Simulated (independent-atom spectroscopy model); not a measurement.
**Electron backscattering and penetration of CaRh₂O₄**

Material: CaRh₂O₄, density 6.761 g/cm³ (from a DFT-relaxed cell). Simulated by single-scattering Monte Carlo in a thick homogeneous target (6000 tracks per energy, so values carry statistical noise): Dirac partial-wave elastic cross sections of free atoms and continuous slowing down by the Joy-Luo formula, without straggling or secondary electrons. Tracks are followed down to 3 % of the beam energy or 100 eV, whichever is larger.

Beam tilt 0° from the normal.

| beam (keV) | backscatter coefficient | mean exit energy / beam energy | depth holding 99 % of tracks (nm) | median deposition depth (nm) | radius holding 90 % of exits (nm) |
| --- | --- | --- | --- | --- | --- |
| 7 | 0.30 | 0.69 | 240 | 77 | 130 |
| 15 | 0.29 | 0.69 | 820 | 260 | 460 |
| 50 | 0.31 | 0.69 | 6100 | 1900 | 3500 |

Run: 2.5 s of CPU time on 1 thread of Intel(R) Xeon(R) Processor @ 2.60GHz (shared host), peak memory 0.87 GiB.
